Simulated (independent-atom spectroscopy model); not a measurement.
Calculated thin-foil intensities (RBEB ionisation, xraylib yields and rates) for an ideal detector. Only a fixed set of main lines is modelled (Kα, Kβ; from Sc Lℓ, Lη, Lα, Lβ1-4,6,15, Lγ1-3; from Gd Mα and Mβ, which are rough), and Siegbahn partners within 80 eV are merged at their weighted mean. Lines under 0.5 % are left out. Conditions: 200 keV beam, spectrum up to 20 keV.

**Question.** Every element of the compound shows at least one peak. Which elements are present, and in what ratio?

```tsv
energy (keV)	relative intensity
0.395	3.2
0.401	1.1
0.452	7.9
0.458	2.9
0.525	17.7
0.529	1.1
0.677	100.0
0.884	1.9
0.907	0.68
1.012	33.8
1.035	13.2
1.107	1.8
3.795	1.2
4.285	31.8
4.509	35.6
4.620	14.2
4.690	5.6
4.932	4.6
4.935	4.8
5.281	2.2
5.549	1.3
8.631	31.7
9.572	4.3
```

In this model the signal per atom, relative to the largest, is 1.00 for the peak at 4.509, 0.497 for the peak at 0.525, 0.562 for the peak at 0.677, 0.950 for the peak at 1.012, 0.894 for the peak at 4.285.

**Answer.** CsTiZnOF₅. Assignments: 0.395 Ti Lℓ, 0.401 Ti Lη, 0.452 Ti Lα1,2, 0.458 Ti Lβ1, 0.525 O Kα1,2, 0.529 Ti Lβ3,4, 0.677 F Kα1,2, 0.884 Zn Lℓ, 0.907 Zn Lη, 1.012 Zn Lα1,2, 1.035 Zn Lβ1, 1.107 Zn Lβ3,4, 3.795 Cs Lℓ, 4.285 Cs Lα1,2, 4.509 Ti Kα1,2, 4.620 Cs Lβ1, 4.690 Cs Lβ3,4, 4.932 Ti Kβ1,3, 4.935 Cs Lβ2,15, 5.281 Cs Lγ1, 5.549 Cs Lγ2,3, 8.631 Zn Kα1,2, 9.572 Zn Kβ1,3. Intensity over signal per atom gives Ti 35.6/1.00 ≈ 36, O 17.7/0.497 ≈ 36, F 100.0/0.562 ≈ 180, Zn 33.8/0.950 ≈ 36, Cs 31.8/0.894 ≈ 36, in the ratio 1 : 1 : 5 : 1 : 1.
